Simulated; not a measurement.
ScF$_{3}$:
```cif
data_F3Sc
_chemical_formula_sum 'Sc1 F3'
_space_group_name_H-M_alt 'Pm-3m'
_space_group_IT_number 221
_space_group_name_Hall '-P 4 2 3'
_cell_length_a 4.06287
_cell_length_b 4.06287
_cell_length_c 4.06287
_cell_angle_alpha 90.000
_cell_angle_beta 90.000
_cell_angle_gamma 90.000
loop_
_atom_site_label
_atom_site_type_symbol
_atom_site_symmetry_multiplicity
_atom_site_Wyckoff_symbol
_atom_site_fract_x
_atom_site_fract_y
_atom_site_fract_z
_atom_site_occupancy
Sc1 Sc 1 a 0.00000 0.00000 0.00000 1
F1 F 3 d 0.00000 0.00000 0.50000 1
```

Relaxed with PBE.

Task: Which orbitals make up the states near the band edges at the PBE level (PAW)?

Result: Top 1 eV of the valence band: F 2p 98 %. Bottom 1 eV of the conduction band: Sc 3d 91 %, F 2p 7 %. Projections are on Löwdin-orthogonalised atomic valence shells; empty p or d shells of many metals are not among them.

Task: Tabulate the density of states.

Result: States/eV per cell of 4 atoms, in 0.25 eV bins, energy from the valence-band maximum.

```tsv
E (eV)	total	F 2p	Sc 3d	Sc 4s
-3.20	0.00	0.00	0.00	0.00
-2.95	4.16	3.44	0.48	0.19
-2.70	3.74	3.08	0.54	0.07
-2.45	3.25	2.79	0.35	0.04
-2.20	2.99	2.62	0.28	0.02
-1.95	6.95	6.12	0.71	0.01
-1.70	8.74	8.00	0.57	0.01
-1.45	5.77	5.28	0.40	0.02
-1.20	4.92	4.51	0.37	0.02
-0.95	5.57	5.27	0.26	0.01
-0.70	8.62	8.42	0.15	0.01
-0.45	10.04	9.94	0.06	0.00
-0.20	5.88	5.86	0.01	0.00
0.05	1.38	1.37	0.00	0.00
0.30	0.00	0.00	0.00	0.00
0.55	0.00	0.00	0.00	0.00
0.80	0.00	0.00	0.00	0.00
1.05	0.00	0.00	0.00	0.00
1.30	0.00	0.00	0.00	0.00
1.55	0.00	0.00	0.00	0.00
1.80	0.00	0.00	0.00	0.00
2.05	0.00	0.00	0.00	0.00
2.30	0.00	0.00	0.00	0.00
2.55	0.00	0.00	0.00	0.00
2.80	0.00	0.00	0.00	0.00
3.05	0.00	0.00	0.00	0.00
3.30	0.00	0.00	0.00	0.00
3.55	0.00	0.00	0.00	0.00
3.80	0.00	0.00	0.00	0.00
4.05	0.00	0.00	0.00	0.00
4.30	0.00	0.00	0.00	0.00
4.55	0.00	0.00	0.00	0.00
4.80	0.00	0.00	0.00	0.00
5.05	0.00	0.00	0.00	0.00
5.30	0.00	0.00	0.00	0.00
5.55	0.00	0.00	0.00	0.00
5.80	0.00	0.00	0.00	0.00
6.05	0.03	0.00	0.03	0.00
6.30	2.52	0.05	2.46	0.00
6.55	3.48	0.17	3.28	0.00
6.80	5.32	0.43	4.81	0.01
7.05	6.96	0.73	6.05	0.01
7.30	3.94	0.53	3.23	0.00
7.55	1.79	0.27	1.41	0.00
7.80	1.52	0.03	1.28	0.01
8.05	2.00	0.08	1.57	0.10
8.30	2.24	0.13	1.69	0.15
8.55	1.71	0.13	1.18	0.20
8.80	1.78	0.16	1.17	0.24
9.05	1.84	0.20	1.18	0.26
9.30	1.83	0.24	1.14	0.27
9.55	1.81	0.26	1.08	0.28
9.80	1.84	0.29	1.05	0.29
10.05	2.02	0.33	1.08	0.30
10.30	1.25	0.13	0.35	0.29
10.55	0.81	0.02	0.03	0.23
10.80	0.74	0.02	0.03	0.18
```

The first step of the workflow began from a Materials Project structure, measured or hypothetical; the Crystallography Open Database files this formula in space group No. 221, but the cells were not matched. Whether it is the stable phase at ambient conditions was not checked. The cell was relaxed with PBE under the symmetry of its start; its stability against distortions is not shown here. The run is not spin-polarised.

Potentials: the later of the program's two PAW sets.
